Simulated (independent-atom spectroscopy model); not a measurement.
## Ion backscattering of ThTe₂I₂

Material: ThTe₂I₂, density 6.239 g/cm³ (from a cell in the Crystallography Open Database). Simulated ion backscattering from a thin film (Rutherford cross sections with L'Ecuyer screening, mean atomic weights, no energy loss or resonances); ideal resolution, and atoms about as light as the ion give no peak.

Input settings:

```yaml
task: "rbs"
elements: ["Th", "Te", "I"]
counts: [1, 2, 2]
density: 6.239   # g/cm^3
ion: "He"
ion_energy: 2.0   # MeV
scattering_angle: 160   # deg
```

Conditions: 2 MeV ⁴He ions, scattering angle 160°.

```csv
energy (keV),assignment,relative intensity,kinematic factor,cross section (b/sr)
1770,I,70.0,0.8848,3.82
1771,Te,67.4,0.8854,3.68
1871,Th,100.0,0.9353,10.9
```

Question: How do the shares of the listed intensity compare with the atomic fractions?

Answer: Th: 42.1 % of the intensity, 20.0 % of the atoms; I: 29.5 % of the intensity, 40.0 % of the atoms; Te: 28.4 % of the intensity, 40.0 % of the atoms. The Rutherford cross section grows roughly as Z².
